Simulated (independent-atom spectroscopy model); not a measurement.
# Electron backscattering and penetration of LaMnSi

Material: LaMnSi, density 5.538 g/cm³ (from a DFT-relaxed cell). Simulated by single-scattering Monte Carlo in a thick homogeneous target (6000 tracks per energy, so values carry statistical noise): Dirac partial-wave elastic cross sections of free atoms and continuous slowing down by the Joy-Luo formula, without straggling or secondary electrons. Tracks are followed down to 3 % of the beam energy or 100 eV, whichever is larger.

Input settings:

```yaml
task: "sem"
elements: ["La", "Mn", "Si"]
counts: [1, 1, 1]
density: 5.538   # g/cm^3
beam_energy: [2, 3, 7]   # keV
tilt: 30   # deg
```

Beam tilt 30° from the normal.

| beam (keV) | backscatter coefficient | mean exit energy / beam energy | depth holding 99 % of tracks (nm) | median deposition depth (nm) | radius holding 90 % of exits (nm) |
| --- | --- | --- | --- | --- | --- |
| 2 | 0.37 | 0.70 | 50 | 14 | 25 |
| 3 | 0.38 | 0.72 | 87 | 25 | 47 |
| 7 | 0.40 | 0.72 | 310 | 88 | 170 |

Run: 0.48 s of CPU time on 1 thread of Intel(R) Xeon(R) Processor @ 2.60GHz (shared host), peak memory 0.87 GiB.
